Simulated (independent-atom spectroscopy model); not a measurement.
SrNb₆O₁₆: microprobe k-ratios

Material: SrNb₆O₁₆, density 4.822 g/cm³ (from a DFT-relaxed cell). k-ratios are calculated against notional pure-element standards by Monte Carlo with 8000 tracks; absorption is included, secondary fluorescence is not, and H to Be give no line. Absorption of lines under 1 keV comes from tables that are poor there, so their k-ratios are uncertain by tens of per cent; lines near an edge of the matrix are ill-defined too.

Input settings:

```yaml
task: "epma"
elements: ["Sr", "Nb", "O"]
counts: [1, 6, 16]
density: 4.822   # g/cm^3
beam_energy: 20.0   # keV
take_off_angle: 40   # deg
```

Beam 20 keV at normal incidence, take-off angle 40°.

```
 line  mass share (%)  k-ratio  k / mass fraction  escaping fraction  mean depth (nm)
Sr Lα             9.7   0.0826               0.85               0.66              590
Nb Lα            61.9    0.530               0.86               0.70              580
 O Kα            28.4   0.0528               0.19               0.08              630
```

Run: 1.0 s of CPU time on 1 thread of Intel(R) Xeon(R) Processor @ 2.60GHz (shared host), peak memory 0.87 GiB. The time includes the standards where they had not yet been cached.
